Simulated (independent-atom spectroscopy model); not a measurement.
**LiPb₃: X-ray fluorescence**

Material: LiPb₃, density 9.34 g/cm³ (from a DFT-relaxed cell). Calculated with the Sherman equation for a thick sample under monochromatic light: primary fluorescence only, ideal detector. Only a fixed set of main lines is modelled (Kα, Kβ; from Sc Lℓ, Lη, Lα, Lβ1-4,6,15, Lγ1-3; from Gd Mα and Mβ, which are rough), and Siegbahn partners within 80 eV are merged at their weighted mean. Lines under 1 keV or 0.3 % are left out.

Input settings:

```yaml
task: "xrf"
elements: ["Li", "Pb"]
counts: [1, 3]
density: 9.34   # g/cm^3
photon_energy: 12.0   # keV
incidence_angle: 60   # deg
take_off_angle: 40   # deg
```

Conditions: 12 keV photons, incidence 60°, take-off 40° from the surface.

| energy (keV) | assignment | relative intensity | depth (μm) |
| --- | --- | --- | --- |
| 2.347 | Pb Mα1,2 | 100.0 | 0.72 |
| 2.444 | Pb Mβ | 61.9 | 0.78 |

The depth is the 1/e sampling depth of each line in this geometry.

No peak is listed for Li: its lines are not excited, lie outside the range or fall under the cut.
